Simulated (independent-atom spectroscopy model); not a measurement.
# Microprobe k-ratios of Ga₂HgTe₄

Material: Ga₂HgTe₄, density 6.159 g/cm³ (from a DFT-relaxed cell). k-ratios are calculated against notional pure-element standards by Monte Carlo with 8000 tracks; absorption is included, secondary fluorescence is not, and H to Be give no line.

Beam 10 keV at normal incidence, take-off angle 40°.

```tsv
line	mass share (%)	k-ratio	k / mass fraction	escaping fraction	mean depth (nm)
Ga Lα	16.4	0.112	0.68	0.50	160
Hg Mα	23.6	0.201	0.85	0.83	150
Te Lα	60.0	0.575	0.96	0.93	120
```

Run: 0.44 s of CPU time on 1 thread of Intel(R) Xeon(R) Processor @ 2.60GHz (shared host), peak memory 0.87 GiB. The time includes the standards where they had not yet been cached.
